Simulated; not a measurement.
TiH4: balancing the decomposition

All numbers below come from an electronic-structure code, DFT PBE, scalar-relativistic, plane waves, PAW. All cells share a 420 eV cutoff and Γ-centred k meshes spaced at most about 0.3 Å⁻¹ (about 0.25 or finer for metals, 2π included). No spin polarisation.

Energies over the elements count from the elements' standard structures at the same level (H₂ as a molecule), with no fitted energy shifts.

All energies are static (0 K, no zero-point motion). With hydrogen, zero-point motion can shift formation energies by some tens of meV/atom.

A trial structure of TiH4 (reached from: random cell; relaxed: space group Im-3m (No. 229), a = 4.264 Å) has a formation energy of 0.214 eV/atom. At its composition the lowest mixture among the elements and 4 reference phases computed alike (others may be missing) consists of these:

| phase | source | ΔE_f (eV/atom) |
| --- | --- | --- |
| H2 (gas) | element | 0.000 |
| TiH2 (I4/mmm) | Materials Project | -0.494 |

Question: Write the balanced decomposition and find its energy per atom, per formula unit and per mole of formula units.

Answer: Balancing Ti and H gives TiH4 → H2 + TiH2. The left side holds 5 atoms, and the products take 2/5 (H2) and 3/5 (TiH2) of them. The mixture therefore lies at 2/5 × (0.000) + 3/5 × (-0.494) = -0.296 eV/atom. The reaction energy is -0.296 − (0.214) = -0.510 eV/atom. Times 5 atoms that is -2.550 eV per TiH4, and times 96.485 it is -246 kJ per mole of TiH4. Decomposition is downhill, so the trial structure is unstable against this mixture. Entropy of the gas would favour the products further at finite temperature.
